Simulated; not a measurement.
# Zr3Si2 and its competing phases

These are results of DFT PBE, scalar-relativistic, plane waves, PAW, not measurements. Settings: cutoff 420 eV, Γ-centred meshes spaced at most about 0.3 Å⁻¹, and about 0.25 Å⁻¹ or finer for metals (2π included), Gaussian smearing. No spin polarisation.

Formation energies are uncorrected and refer to the elements' standard structures at the same level.

These are static total energies at zero pressure.

The competitors are the elements and 7 reference phases of this chemical system (from databases or known types: Zr2Si, Zr3Si, Zr3Si2, Zr5Si3, Zr5Si4, ZrSi, ZrSi2), relaxed at the same level; other known phases may be missing.

The candidate was reached from: In2Au3 type (P-3m1).

```
Zr Si
1.0
     4.67299    0.00000    0.00000
    -2.33650    4.04693    0.00000
     0.00000    0.00000    5.51551
Zr Si
3 2
Direct
  0.66667 0.33333 0.70979
  0.33333 0.66667 0.29021
  0.00000 0.00000 0.00000
  0.66667 0.33333 0.21907
  0.33333 0.66667 0.78094
```

Question: Is it stable, and against what?

Answer: Not the lowest form: another structure of the same formula lies lower. Its formation energy is -0.475 eV/atom. The lowest competing phase at this composition is this:

| phase | space group | source | share of atoms | ΔE_f (eV/atom) |
| --- | --- | --- | --- | --- |
| Zr3Si2 | P4/mbm (No. 127) | Materials Project | 1.0000 | -0.897 |

The candidate lies 0.42 eV/atom above this phase. The candidate matches no cell in the subsets of the Crystallography Open Database and the Materials Project at hand. The margin is far too high for a likely synthesis.
